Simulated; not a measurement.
## PtPb₂C₂, a known structure type with other elements, at an estimated volume

```yaml
crystal:
  lattice:
    - [4.92922, 0.00000, 0.00000]
    - [-2.46461, 4.26883, 0.00000]
    - [0.00000, 0.00000, 4.79674]
  atoms:
    - { symbol: C, position: [0.00000, 0.00000, 0.37940] }
    - { symbol: C, position: [0.00000, 0.00000, 0.62060] }
    - { symbol: Pt, position: [0.00000, 0.00000, 0.00000] }
    - { symbol: Pb, position: [0.33330, 0.66670, 0.27580] }
    - { symbol: Pb, position: [0.66670, 0.33330, 0.72420] }
```

Single point with PBE, no spin polarisation. Cutoff 420 eV, PAW datasets, 8×8×7 Γ-centred k mesh, fermi-dirac filling (width 0.1 eV).

Problem. What does the stress say?

Solution. The pressure is 18.1 GPa (compression positive), so with the atoms held at these fractions the cell would first expand; the forces are large, so a full relaxation may end otherwise. The principal stresses -0.1, -0.1, 54.7 GPa differ, so its shape would change too.

Problem. Which atom feels the largest force, and which way?

Solution. The largest is on C1 (and as large on other atoms): 7.61 eV/Å, components (0.00, 0.00, -7.61). It makes 180° with the line to a nearest neighbour, C2 at 1.16 Å, pointing away from it.

Problem. Metal or insulator?

Solution. It is a metal, with about 2.3 states/eV a cell as the mean within 0.25 eV of the Fermi level, mostly Pb p (62 %), C p (18 %) and Pt d (13 %).

Problem. Is it stable against the elements?

Solution. 0.74 eV an atom against the elements' usual phases (free molecules for gases, crystals otherwise, with no correction for O₂ or N₂), so at this geometry it isn't bound against them. Relaxing would lower it.

Origin: a known structure type with other elements, at an estimated volume, so it need not be a known compound. Caveats: atoms or cell far from equilibrium.

Time and hardware: the run behind this (5 atoms in its input) needed 1.7 min (wall time) on one thread (processor not recorded). The program was a development build.
